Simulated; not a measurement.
An input:

Input:
```yaml
crystal:
  lattice:
    - [0.0, 5.7245, 5.7245]
    - [5.7245, 0.0, 5.7245]
    - [5.7245, 5.7245, 0.0]
  atoms:
    - { symbol: Nd, position: [0.625, 0.125, 0.625], spin: 3.0 }
    - { symbol: Nd, position: [0.625, 0.625, 0.625], spin: 3.0 }
    - { symbol: Nd, position: [0.125, 0.625, 0.625], spin: 3.0 }
    - { symbol: Nd, position: [0.625, 0.625, 0.125], spin: 3.0 }
    - { symbol: Hg, position: [0.25, 0.25, 0.25], spin: 0.0 }
    - { symbol: Hg, position: [0.0, 0.0, 0.0], spin: 0.0 }
    - { symbol: S, position: [0.86801, 0.86801, 0.86801], spin: 0.0 }
    - { symbol: S, position: [0.85403, 0.38199, 0.38199], spin: 0.0 }
    - { symbol: S, position: [0.86801, 0.86801, 0.39597], spin: 0.0 }
    - { symbol: S, position: [0.38199, 0.85403, 0.38199], spin: 0.0 }
    - { symbol: S, position: [0.39597, 0.86801, 0.86801], spin: 0.0 }
    - { symbol: S, position: [0.38199, 0.38199, 0.38199], spin: 0.0 }
    - { symbol: S, position: [0.86801, 0.39597, 0.86801], spin: 0.0 }
    - { symbol: S, position: [0.38199, 0.38199, 0.85403], spin: 0.0 }
kpoints:
  mp_grid: { grid: [4, 4, 4] }
hamiltonian:
  xc: r2scan
  pseudopotentials: { kind: paw }
magnetization: { spin_polarized: true }
scf:
  occupations: { method: gaussian, width: 0.05 }
relax:
  f_tol: 0.02
  max_steps: 150
  cell: {}
output: { eigenvalues: true, populations: true }
```

How many symmetry operations and irreducible k-points will the run report?

48 operations, 8 of 64 k-points.

With a cutoff of 500 eV, how many plane waves at Γ?

9505.

It took about 12 core-minutes (a rough figure) on shared server cores.

Space group Fd-3m (spinel). The start of the workflow was typed in or built on a structure type; neither database checked (COD, Materials Project) lists it. Whether it is the stable phase at ambient conditions was not checked. Symmetry was held in the r²SCAN relaxation; whether a distortion lowers the energy is not shown. The runs shown start from the moments given; the last run of the workflow is ferromagnetic, chosen from 2 collinear starts compared on coarse meshes (ties went to the first, and starts can fall back to one state), not a proven ground state. The 4f shell is in the valence, and the state reached may lie above the lowest one. No Hubbard U is applied. Spin–orbit coupling is left out wherever it is not named.

Potentials: the later of the program's two PAW sets.

The program is a plane-wave DFT code.
